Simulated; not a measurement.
BaGaBO₃F₂:
Space group P6₃/m (No. 176); a = b = 4.894 Å, c = 9.577 Å, α = β = 90.00°, γ = 120.00°

```tsv
atom	site	symmetry	x	y	z
Ba	2b	-3..	0.0000	0.0000	0.0000
Ga	2c	-6..	0.3333	0.6667	0.2500
B	2d	-6..	0.6667	0.3333	0.2500
O	6h	m..	0.3753	0.3102	0.2500
F	4f	3..	0.3333	0.6667	0.0457
```

Relaxed at zero pressure with the unnamed program at the r²SCAN level (PAW).

Task: The volume is raised by 6 % and shape and atoms relax at that volume. What pressure results, and how do the axes share the change?

Result: -3.5 GPa; a 1.1 %, b 1.1 %, c 3.8 %; the energy rises by 9 meV/atom.

Task: The gap sampled on the k-mesh is 6.05 eV before. And after?

Result: 5.75 eV.

Task: Give the new structure.

Result: 
Space group P6₃/m (No. 176); a = b = 4.946 Å, c = 9.939 Å, α = β = 90.00°, γ = 120.00°

| atom | site | symmetry | x | y | z |
|---|---|---|---|---|---|
| Ba | 2b | -3.. | 0.0000 | 0.0000 | 0.0000 |
| Ga | 2c | -6.. | 0.3333 | 0.6667 | 0.2500 |
| B | 2d | -6.. | 0.6667 | 0.3333 | 0.2500 |
| O | 6h | m.. | 0.3798 | 0.3155 | 0.2500 |
| F | 4f | 3.. | 0.3333 | 0.6667 | 0.0517 |

The phase is kept; no other phase was compared at this pressure.

Space group P6_3/m. The workflow started from a Materials Project entry (that database holds measured and hypothetical structures alike); the Crystallography Open Database files this formula in space group No. 176, but the cells were not matched. Whether it is the stable phase at ambient conditions was not checked. Symmetry was held in the r²SCAN relaxation; its stability against distortions is not shown here. Spin–orbit coupling is left out wherever it is not named.

Potentials: the later of the program's two PAW sets.
